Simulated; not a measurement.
Bi:
```
CELL_PARAMETERS angstrom
      3.21926     0.00000     0.00000
      0.00000     3.21926     0.00000
      0.00000     0.00000     3.21926
ATOMIC_POSITIONS crystal
  Bi 0.00000 0.00000 0.00000
```

This is the PBEsol-relaxed structure.

Problem. All from the unnamed program at the PBEsol level (PAW), unless another level is named. Estimate the density of states at the Fermi level.

Solution. 0.54 states/eV per atom (mean over ±0.08 eV).

Problem. What about the gap with spin–orbit coupling?

Solution. none (metallic).

Space group Pm-3m (simple cubic). The start of the workflow was typed in or built on a structure type; neither database checked (COD, Materials Project) lists it. It is not the phase usual at ambient conditions (space group No. 166). Symmetry was held in the PBEsol relaxation; its stability against distortions is not shown here. Scalar-relativistic: spin–orbit coupling is off unless named, which matters more the heavier the elements.

Potentials: the earlier of the program's two PAW sets. The files were generated under PBE; for other functionals the program regenerates the frozen cores, and for LDA and PBEsol the local potential too.
